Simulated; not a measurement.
LiNbO₃ in space group R3c (No. 161; Li on 6a, Nb on 6a, O on 18b) at seven volumes, plane-wave PAW r²SCAN, shape and atoms relaxed at each. One row is withheld.

```
V (Å³/atom)  P (GPa)  gap on the k-mesh (eV)
-----------  -------  ----------------------
9.626          13.73                    4.12
9.943              ?                       ?
10.260          3.83                    4.06
10.578          0.00                    4.03
10.895         -3.15                    4.01
11.212         -5.64                    3.98
11.530         -7.47                    3.96
```

Problem. Fit the shown pressures and predict the withheld one.

Solution. Third-order Birch–Murnaghan: P = (3/2)B₀(x^(7/2) − x^(5/2))[1 + (3/4)(B′ − 4)(x − 1)] with x = (V₀/V)^(2/3). Least squares on the six rows gives V₀ = 10.577 Å³/atom, B₀ = 112.0 GPa, B′ = 5.64. At V = 9.943, x = 1.0421 and P = 8.24 GPa. The run itself gave 8.40 GPa.

Problem. Do the same for the gap.

Solution. A parabola in y = ln(V/V₀) gives E_g = 4.03 + (-0.9)y + (0)y² eV; at y = -0.0618 that is 4.09 eV. The run gave 4.09 eV.

The r²SCAN relaxation kept the symmetry of its start. No spin polarisation was allowed. Scalar-relativistic: spin–orbit coupling is off unless named, which matters more the heavier the elements.

Potentials: the earlier of the program's two PAW sets. The files were generated under PBE; for other functionals the program regenerates the frozen cores, and for LDA and PBEsol the local potential too.
